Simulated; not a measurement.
Bi2TeO2 in space group P-3m1 (No. 164; Bi on 2d, Te on 1b, O on 2d) at seven volumes, PBEsol (plane waves, PAW), shape and atoms relaxed at each. One row is withheld.

| V (Å³/atom) | P (GPa) |
|---|---|
| 18.820 | ? |
| 19.440 | 6.34 |
| 20.061 | 2.90 |
| 20.681 | 0.00 |
| 21.302 | -2.42 |
| 21.922 | -4.40 |
| 22.543 | -6.05 |

Problem. Fit the shown pressures and predict the withheld one.

Solution. Third-order Birch–Murnaghan: P = (3/2)B₀(x^(7/2) − x^(5/2))[1 + (3/4)(B′ − 4)(x − 1)] with x = (V₀/V)^(2/3). Least squares on the six rows gives V₀ = 20.681 Å³/atom, B₀ = 87.58 GPa, B′ = 5.12. At V = 18.820, x = 1.0649 and P = 10.52 GPa. The run itself gave 10.45 GPa.

The start of the workflow was typed in or built on a structure type; neither database checked (COD, Materials Project) lists it. Whether it is the stable phase at ambient conditions was not checked. Symmetry was held in the PBEsol relaxation; its stability against distortions is not shown here. The volume moved by 21 % from the start of the relaxation. Spin–orbit coupling is left out wherever it is not named.

Potentials: the earlier of the program's two PAW sets. The files were generated under PBE; for other functionals the program regenerates the frozen cores, and for LDA and PBEsol the local potential too.
